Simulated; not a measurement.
MgSe (rock salt, space group No. 225), PBEsol (plane waves, PAW): ε∞ = 6.69, cell volume 40.47 Å³. Infrared-active transverse modes:

| ω_TO (cm⁻¹) | oscillator strength S_xx (e²/amu) |
|---|---|
| 189.2 | 0.3188 |

**Question.** Compute the static dielectric constant.

**Answer.** Each mode adds (4.921e7/V) S/ω²: 10.82. So ε0 = 17.5.

**Question.** What LO frequency does the Lyddane–Sachs–Teller relation give?

**Answer.** ω_LO = ω_TO √(ε0/ε∞) = 306 cm⁻¹.

Space group Fm-3m (rock salt). The PBEsol relaxation kept the symmetry of its start; phonons on a q-mesh show no instability. Spin–orbit coupling is left out wherever it is not named.

Potentials: the later of the program's two PAW sets.
